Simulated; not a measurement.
Data:

TiC2:
```
CELL_PARAMETERS angstrom
      2.66071     0.00000     0.00000
     -1.33035     2.30424     0.00000
      0.00000     0.00000     3.75920
ATOMIC_POSITIONS crystal
  Ti 0.00000 0.00000 0.00000
  C  0.33333 0.66667 0.50000
  C  0.66667 0.33333 0.50000
```

This is the PBEsol-relaxed structure. x, y and z are the axes in which the lattice vectors are written.

Task: All from DFT-PBEsol with PAW potentials, unless another level is named. Predict the bulk modulus (Birch–Murnaghan fit).

Result: 2400 kbar.

Task: What about the highest zone-centre frequency?

Result: 1120 cm⁻¹.

Task: Give the elastic constants (relaxed ions, GPa).

Result: C11 = 629, C12 = 301, C13 = 169, C33 = 274, C44 = -8.1.

Space group P6/mmm. The start of the workflow was typed in or built on a structure type; neither database checked (COD, Materials Project) lists it. Whether it is the stable phase at ambient conditions was not checked. Symmetry was held in the PBEsol relaxation. At this level the phase is dynamically unstable (imaginary phonons). The run is not spin-polarised. The volume moved by 18 % from the start of the relaxation. Its formation energy is positive at this level, so the cell may be metastable or incomplete. As this level gives no gap, shear constants depend on the k-mesh and smearing (Fermi–Dirac, 0.1 eV here). As this level gives no gap, phonon frequencies hold no LO–TO term and depend on the k-mesh and smearing (Fermi–Dirac, 0.1 eV here). On the denser mesh and wider smearing of the elastic run this cell carries a stress of 0.3 GPa.

Potentials: the earlier of the program's two PAW sets. The files were generated under PBE; for other functionals the program regenerates the frozen cores, and for LDA and PBEsol the local potential too.
